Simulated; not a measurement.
Ta2Se:
```
CELL_PARAMETERS angstrom
      3.38930     0.00000     0.00000
      0.00000     3.38930     0.00000
      0.00000     0.00000    10.67242
ATOMIC_POSITIONS crystal
  Ta 0.50000 0.00000 0.77583
  Ta 0.00000 0.50000 0.22417
  Ta 0.00000 0.50000 0.92851
  Ta 0.50000 0.00000 0.07149
  Se 0.00000 0.50000 0.65920
  Se 0.50000 0.00000 0.34080
```

Relaxed with PBE. Special points in fractions of this cell's reciprocal vectors: Γ (0.000, 0.000, 0.000); X (0.000, 0.500, 0.000); M (0.500, 0.500, 0.000); Z (0.000, 0.000, 0.500); R (0.000, 0.500, 0.500); A (0.500, 0.500, 0.500).

### Question
List the band energies nearest the Fermi level at these points for DFT-PBE with PAW potentials.

### Answer
In eV from the Fermi level; about four levels below and three above (degenerate sets whole), none deeper than 8.9 eV; points with the same levels are listed once.

```tsv
k	below	above
Γ	-2.66 -2.66 -1.09 -0.16	0.20 0.20 0.37 0.37
X	-1.42 -1.42 -1.18 -1.18	0.61 0.61 1.33 1.33
M	-1.84 -1.84 -0.45 -0.45	1.26 1.26 2.68 2.68
Z	-2.68 -2.68 -1.08 -0.16	0.20 0.20 0.37 0.37
R	-1.42 -1.42 -1.11 -1.11	0.71 0.71 1.38 1.38
A	-1.84 -1.84 -0.44 -0.44	1.00 1.00 2.82 2.82
```

Space group P4/nmm. The workflow started from a Materials Project entry (that database holds measured and hypothetical structures alike); the Crystallography Open Database files this formula in space group No. 129, but the cells were not matched. Whether it is the stable phase at ambient conditions was not checked. The PBE relaxation kept the symmetry of its start; whether a distortion lowers the energy is not shown. No spin polarisation was allowed. A crystal of weakly bound layers computed without a dispersion correction: the cell and the soft elastic constants depend strongly on that. Scalar-relativistic: spin–orbit coupling is off unless named, which matters more the heavier the elements.

Potentials: the later of the program's two PAW sets.
